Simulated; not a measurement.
# SmOF: computed property card

SmOF:
```yaml
crystal:
  lattice:
    - [1.95927, 1.13118, 6.40631]
    - [-1.95927, 1.13118, 6.40631]
    - [0.00000, -2.26237, 6.40631]
  atoms:
    - { symbol: Sm, position: [0.24196, 0.24196, 0.24196] }
    - { symbol: Sm, position: [0.75804, 0.75804, 0.75804] }
    - { symbol: O, position: [0.12216, 0.12216, 0.12216] }
    - { symbol: O, position: [0.87784, 0.87784, 0.87784] }
    - { symbol: F, position: [0.62935, 0.62935, 0.62935] }
    - { symbol: F, position: [0.37065, 0.37065, 0.37065] }
```

Space group R-3m (No. 166); conventional cell a = b = 3.919 Å, c = 19.219 Å, α = β = 90.00°, γ = 120.00°.

Method: the unnamed program at the r²SCAN level (PAW). Geometry: relaxed at this level of theory. Other levels are named where they apply.

Cell and energy:

Volume per atom: 14.20 Å³
Density: 7.23 g/cm³

Electronic structure:

- Band gap = 0.96 eV (direct)
- Valence-band maximum = at Γ
- Conduction-band minimum = at Γ

Magnetism:

* **Magnetic order**: ferromagnetic (the run started spin-polarised and ended in this order)
* **Net moment**: 1.67 μB per atom

The workflow started from a Materials Project entry (that database holds measured and hypothetical structures alike); the Crystallography Open Database copy checked does not list it. Whether it is the stable phase at ambient conditions was not checked. The r²SCAN relaxation kept the symmetry of its start; its stability against distortions is not shown here. Magnetic state: ferromagnetic, chosen from 2 collinear starts compared on coarse meshes (ties went to the first, and starts can fall back to one state), not a proven ground state. The 4f shell is in the valence, and the state reached may lie above the lowest one. Other orbital occupations within this spin state were not tried. No Hubbard U is applied. Spin–orbit coupling is left out wherever it is not named.

Potentials: the later of the program's two PAW sets.
